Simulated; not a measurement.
CoPtW (P3m1), relaxed and computed with several functionals (plane waves, PAW).

| functional | a (Å) | c (Å) | V (Å³/atom) | ΔH_f (eV/atom) | spin order, net moment (μB/atom) |
|---|---|---|---|---|---|
| PBEsol | 2.715 | 6.471 | 13.77 | 0.06 | ferromagnetic; net 0.24 |
| PBE | 2.750 | 6.553 | 14.31 | 0.07 | ferromagnetic; net 0.30 |
| r²SCAN | 2.740 | 6.548 | 14.19 | 0.14 | ferromagnetic; net 0.50 |

Spin orders computed, not proven ground states: CoPtW, P3m1 (Co on 1a, Pt on 1b, W on 1c) with PBEsol ferromagnetic; CoPtW, P3m1 (Co on 1a, Pt on 1b, W on 1c) with PBE ferromagnetic; CoPtW, P3m1 (Co on 1a, Pt on 1b, W on 1c) with r²SCAN ferromagnetic. Typed or built starts, not in the databases checked: CoPtW, P3m1 (Co on 1a, Pt on 1b, W on 1c). All cells were relaxed under the symmetry of their starts (and spin orders); stability against distortions was not tested throughout. Spin–orbit coupling is left out wherever it is not named.

Potentials: the earlier of the program's two PAW sets. The files were generated under PBE; for other functionals the program regenerates the frozen cores, and for LDA and PBEsol the local potential too.

The program is a plane-wave DFT code.

Formation energies count from the lowest solids of the elements computed at the same level, not from gases.
